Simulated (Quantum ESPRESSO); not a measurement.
NaLi(BH4)2, space group P3m1 (No. 156):

```
LiNaB2H8
1.0
    4.42611     0.00000     0.00000
   -2.21306     3.83313     0.00000
    0.00000     0.00000     7.87391
Na Li B H
1 1 2 8
Cartesian
  0.00000   2.55542   0.93706
  2.21306   1.27771   4.93792
  0.00000   2.55542   4.35199
  2.21306   1.27771   0.12775
  0.00000   2.55542   3.13103
  2.21306   1.27771   6.78486
  0.00000   1.39793   4.76686
  3.21448   0.69954   0.52319
  1.00241   3.13416   4.76686
  2.21306   2.43405   0.52319
 -1.00241   3.13416   4.76686
  1.21163   0.69954   0.52319
```
The cell was made here from a computed Materials Project entry: one of 2 Li replaced by Na, cell and atoms relaxed (PBE without dispersion, pw.x of a modified build of Quantum ESPRESSO, symmetry kept). The parent is LiBH4 in P6₃mc; whether this form has been observed was not checked. The swapped cell is a model, not a known phase. Stability against distortions was not tested.

| site | Wyckoff letter | site symmetry |
|---|---|---|
| Na | b | 3m |
| Li | c | 3m |
| B1 | b | 3m |
| B2 | c | 3m |
| H1 | b | 3m |
| H2 | c | 3m |
| H3 | d | m |
| H4 | d | m |

Cores are frozen. Against all-electron runs on small test molecules, this scheme's |Vzz| missed by −3 to +1 % on H. Na had no test against all-electron runs.

Q: Where does symmetry force the field gradient to vanish or to be axial, and what does a PBE PAW density (pw.x of Quantum ESPRESSO, JTH datasets) with the all-electron reconstruction of Petrilli and co-workers give?

A: 
```json
[
 {"site": "Na", "by symmetry": "axial, η = 0 (an axis of order 3 or more)", "Vzz (a.u.)": "0.126", "η_Q": "0.00"},
 {"site": "Li", "by symmetry": "axial, η = 0 (an axis of order 3 or more)", "Vzz (a.u.)": "under 0.02", "η_Q": "–"},
 {"site": "B1", "by symmetry": "axial, η = 0 (an axis of order 3 or more)", "Vzz (a.u.)": "under 0.02", "η_Q": "–"},
 {"site": "B2", "by symmetry": "axial, η = 0 (an axis of order 3 or more)", "Vzz (a.u.)": "under 0.02", "η_Q": "–"},
 {"site": "H1", "by symmetry": "axial, η = 0 (an axis of order 3 or more)", "Vzz (a.u.)": "0.210", "η_Q": "0.00"},
 {"site": "H2", "by symmetry": "axial, η = 0 (an axis of order 3 or more)", "Vzz (a.u.)": "0.227", "η_Q": "0.00"},
 {"site": "H3", "by symmetry": "η is free", "Vzz (a.u.)": "0.173", "η_Q": "0.14"},
 {"site": "H4", "by symmetry": "η is free", "Vzz (a.u.)": "0.176", "η_Q": "0.19"}
]
```
